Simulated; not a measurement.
The relaxed structure here is a generated cell of W: the first start was made by placing the elements on the sites of a structure type, and the end was not matched to a known phase here, so it may be hypothetical. Known forms of W include space group No. 229.

One stationary structure of W. Level of theory: r2SCAN (plane waves to 500 eV, PAW, scalar-relativistic).

```cif
data_W2
_chemical_formula_sum 'W2'
_space_group_name_H-M_alt 'P 1'
_space_group_IT_number 1
_cell_length_a 5.24630
_cell_length_b 4.69606
_cell_length_c 3.00959
_cell_angle_alpha 82.710
_cell_angle_beta 62.608
_cell_angle_gamma 34.682
loop_
_space_group_symop_operation_xyz
  'x, y, z'
loop_
_atom_site_label
_atom_site_type_symbol
_atom_site_fract_x
_atom_site_fract_y
_atom_site_fract_z
_atom_site_occupancy
W1 W 0.00000 0.00000 0.00000 1
W2 W 0.25000 0.25000 0.25000 1
```

Task: Determine the symmetry and give the standard cell with its independent sites.

Result: Space group Fddd, origin choice 1 (No. 70); a = 2.678 Å, b = 5.390 Å, c = 9.002 Å, α = 90.00°, β = 90.00°, γ = 90.00°

```json
[
 {"atom": "W", "site": "8a", "symmetry": "222", "x": "0.0000", "y": "0.0000", "z": "0.0000"}
]
```

This is the AFLOW prototype A_oF8_70_a.

Task: Give the shortest distances between elements (the closest pairs, up to four, under 3.6 Å).

Result: W–W 2.68 Å.

* **Volume per atom**: 16.25 Å³
* **Band gap**: no gap (metallic)
* **Density of states at the Fermi level**: about 0.46 states/eV/atom (0.05 eV Fermi–Dirac broadening, 20×20×20 k-mesh)

No spin polarisation in the result.

It was reached from a disturbed copy of a I4₁/amd (No. 141) cell (AFLOW prototype A_tI4_141_a (A5, as in Sn)), against which it lies -0.90 eV/atom.
